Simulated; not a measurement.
# Structure relaxation, Pt

The start is a relaxed Pt cell displaced along a phonon at q = Γ that was computed as weakly imaginary (18i cm⁻¹ on a 16×16×8 k-mesh), largest move 0.15 Å. A full variable-cell relaxation at zero pressure is run with PBEsol (plane waves to 420 eV, PAW, scalar-relativistic). The first steps use a coarse 14×14×7 k-mesh.

The start:
```
CELL_PARAMETERS angstrom
      2.72779     0.00000     0.00000
     -1.36390     2.36234     0.00000
      0.00000     0.00000     4.69806
ATOMIC_POSITIONS crystal
  Pt 0.36508 0.73016 0.25000
  Pt 0.63492 0.26984 0.75000
```

- Band gap at the end: no gap (metallic)
- Optimiser moves: 7

The end point of the relaxation:

```cif
data_Pt2
_chemical_formula_sum 'Pt2'
_space_group_name_H-M_alt 'P63/mmc'
_space_group_IT_number 194
_space_group_name_Hall '-P 6c 2c'
_cell_length_a 2.72897
_cell_length_b 2.72897
_cell_length_c 4.69383
_cell_angle_alpha 90.000
_cell_angle_beta 90.000
_cell_angle_gamma 120.000
loop_
_atom_site_label
_atom_site_type_symbol
_atom_site_symmetry_multiplicity
_atom_site_Wyckoff_symbol
_atom_site_fract_x
_atom_site_fract_y
_atom_site_fract_z
_atom_site_occupancy
Pt1 Pt 2 c 0.33333 0.66667 0.25000 1
```

Final values are on a 19×19×10 k-mesh of the relaxed cell. No spin polarisation in the result.

The atoms went back to the undisplaced hcp sites, so this run does not confirm the instability that the imaginary phonon suggested; so small an imaginary value can come from the k-mesh. The run could not lose the symmetry of its start, so it does not rule out a saddle point along other displacements.

The relaxed structure here is a generated cell of Pt: the first start was made by placing the elements on the sites of a structure type, and the end was not matched to a known phase here, so it may be hypothetical. Known forms of Pt include space group No. 225.
